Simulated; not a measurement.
# O-17 NMR of the central transition in LiBiB₂O₆

Cell: a computed structure from the Materials Project (it need not be an observed phase).

Space group P2_1/c (No. 14); a = 4.6209, b = 5.9867, c = 9.0812 Å, β = 117.79°.

```csv
site,Wyckoff,site symmetry,x,y,z
Li,2b,-1,0.5000,0.5000,0.5000
B,4e,1,0.7357,0.1389,0.7404
Bi,2c,-1,0.0000,0.5000,0.0000
O9,4e,1,0.0111,0.4459,0.2374
O10,4e,1,0.7575,0.1879,0.8953
O11,4e,1,0.4538,0.1837,0.5939
```

One atom of each set is listed.

The numbers come from a DFT calculation (r2SCAN, plane waves and PAW, scalar-relativistic, 500 eV cutoff, Γ-centred 5×4×3 k-points, Fermi–Dirac smearing 0.02 eV).

O-17 has I = 5/2 and Q = -25.58 mb (Pyykkö 2018); at 7.05 T its Larmor frequency is ν₀ = 40.7 MHz. Only the quadrupole interaction is simulated: positions count from each site's isotropic chemical shift, and shift anisotropy, dipolar and J coupling are left out.

Question: Simulate the second-order pattern (static powder, Gaussian broadening 2 kHz) of site O11 (1 B at 1.39 Å, 1 Li at 2.13 Å, 1 Bi at 2.16 Å; also 1 Bi at 3.21 Å).

Answer: The calculation gives C_Q = 7.32 MHz and η = 0.85, so ν_Q = 1.10 MHz and the centre of gravity lies at -241 ppm (-9.81 kHz).

```
offset (kHz)  height
      -53.54       0
      -51.42       0
      -49.30       8
      -47.18      25
      -45.05      28
      -42.93      29
      -40.81      29
      -38.69      30
      -36.57      31
      -34.45      32
      -32.33      33
      -30.20      35
      -28.08      36
      -25.96      37
      -23.84      39
      -21.72      41
      -19.60      43
      -17.47      45
      -15.35      48
      -13.23      52
      -11.11      56
       -8.99      62
       -6.87      72
       -4.74      90
       -2.62      91
       -0.50      84
        1.62      90
        3.74     100
        5.86      70
        7.99      45
       10.11      33
       12.23      31
       14.35      29
       16.47      27
       18.59      26
       20.71      25
       22.84      22
       24.96       7
       27.08       0
       29.20       0
```

At this cell the r2SCAN pressure is -6 GPa, so with r2SCAN the cell would shrink if it were relaxed. The entry's cell may itself be off. The largest force is 0.5 eV/Å, so the atoms aren't at the calculated equilibrium and relaxing them would move these values. Without spin–orbit coupling the gradients at and beside Bi can be off by some per cent, at some sites by more.

Hardware: 1 thread of Arm Neoverse V1 (aarch64; 8 cores open to the job, memory cap 2.5 GiB, no GPU), a shared host with a load of 1.1 a core. Wall time 1.7 min, CPU time 1.7 min, peak memory 1.2 GiB.
